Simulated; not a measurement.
Q: NiTe2 (CdI2 type, space group No. 164) is relaxed with DFT-PBE with PAW potentials. What lattice parameters of the conventional cell result?

A: a = 3.885 Å, c = 5.355 Å.

Q: Give the free coordinates with the occupied sites.

A: In one choice of origin and axes:

| atom | site | symmetry | x | y | z |
|---|---|---|---|---|---|
| Ni | 1a | -3m. | 0.0000 | 0.0000 | 0.0000 |
| Te | 2d | 3m. | 0.3333 | 0.6667 | 0.2448 |

Q: Is it a metal or does it have a gap at this level?

A: No gap at this level.

Space group P-3m1 (CdI2 type). The first step of the workflow began from a Materials Project structure, measured or hypothetical; the Crystallography Open Database files this formula in space group No. 164, but the cells were not matched. Its standing as an ambient phase is unchecked. The PBE relaxation kept the symmetry of its start; its stability against distortions is not shown here. The run is not spin-polarised. A crystal of weakly bound layers computed without a dispersion correction: the cell and the soft elastic constants depend strongly on that. Scalar-relativistic: spin–orbit coupling is off unless named, which matters more the heavier the elements.

Potentials: the later of the program's two PAW sets.
